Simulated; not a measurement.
EuS (rock salt, space group No. 225) under volume change, PBE in a plane-wave PAW code, scaled uniformly.

```tsv
V (Å³/atom)	E − E(relaxed) (meV/atom)	P (GPa)
22.774	___	___
23.525	16.3	3.64
24.276	3.8	1.70
25.027	0.0	0.00
25.778	3.4	-1.40
26.529	___	___
27.279	27.7	-3.67
```

### Question
Complete the blanks.

### Answer

- 26.529, E − E(relaxed) (meV/atom): 12.9
- 26.529, P (GPa): -2.62
- 22.774, E − E(relaxed) (meV/atom): 38.5
- 22.774, P (GPa): 5.90

### Question
What does a third-order Birch–Murnaghan fit give for V₀, B₀ and B′?

### Answer
V₀ = 25.04 Å³/atom, B₀ = 51.2 GPa, B′ = 4.2.

Space group Fm-3m (rock salt). The cell was relaxed with PBE under the symmetry of its start. Magnetic state: ferromagnetic, chosen from 3 collinear starts compared on coarse meshes (ties went to the first, and starts can fall back to one state), not a proven ground state. Caveat: open 4f shells can settle in a state that is not the lowest. No Hubbard U is applied. Spin–orbit coupling is left out wherever it is not named.

Potentials: the later of the program's two PAW sets.
